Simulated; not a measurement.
**Energy ranking of Ti₂Pt₃ structures**

Theory: DFT PBE, scalar-relativistic, plane waves, PAW. All cells share a 420 eV cutoff and Γ-centred k meshes spaced at most about 0.3 Å⁻¹ (about 0.25 or finer for metals, 2π included). No spin polarisation.

Energies over the elements count from the elements' standard structures at the same level, with no fitted energy shifts.

These are static total energies at zero pressure. The comparison covers the computed candidates alone. Spin–orbit coupling, which can matter for Pt, is left out.

Invented guesses were relaxed alike, and ends that match in structure were merged. ΔE counts from the first row. Coordination counts all near atoms (those within 1.25 times the shortest distance at each site; a plus sign parts nearer from farther groups; a slash parts the counts of unlike sites). The ends were matched against large subsets of the Crystallography Open Database and the Materials Project, so a missing match doesn't prove that a structure is unreported.

```
#  reached from  type and space group  atoms  Å³/atom     coordination  ΔE (meV/atom)  gap on mesh (eV)  in databases
1   random cell       Im-3m (No. 229)     10     18.4       Ti 6, Pt 5              0              0.00      no match
2   random cell       Pm-3m (No. 221)      5     20.1  Ti 6/12+8, Pt 2            647              0.00      no match
3   random cell      P4/mmm (No. 123)      5     26.1   Ti 1+4, Pt 4/6            824              0.00      no match
```

The lowest: Space group Im-3m (No. 229), cubic, a = 7.170 Å. Around Ti lie 6 Pt at 2.59 Å; Pt is surrounded by 1 Pt at 2.57 Å and 4 Ti at 2.59 Å. Its energy over the elements is −0.26 eV/atom. A negative formation energy is needed for stability but isn't enough: competing phases decide. An observed structure of this formula, if there is one, may be missing.

```
CELL_PARAMETERS angstrom
-3.58486 3.58486 3.58486
3.58486 -3.58486 3.58486
3.58486 3.58486 -3.58486
ATOMIC_POSITIONS crystal
Ti 0.50000 0.50000 0.50000
Ti 0.00000 0.00000 0.50000
Ti 0.00000 0.50000 0.00000
Ti 0.50000 0.00000 0.00000
Pt 0.00000 0.32068 0.32068
Pt 0.00000 0.67932 0.67932
Pt 0.32068 0.00000 0.32068
Pt 0.67932 0.00000 0.67932
Pt 0.32068 0.32068 0.00000
Pt 0.67932 0.67932 0.00000
```

The second: Space group Pm-3m (No. 221), cubic, a = 4.649 Å. Ti on its first site has 6 Pt at 2.32 Å; around Ti on its second site lie 12 Pt at 3.29 Å; Pt is surrounded by 2 Ti at 2.32 Å, 4 Ti at 3.29 Å and 8 Pt at 3.29 Å. Counting all near atoms, the first has Ti 6, Pt 5 and the second has Ti 6/12+8, Pt 2. Cells relaxed within their symmetry can be saddle points. Some types were kept out of the candidates beforehand, so the set may lack a known form.
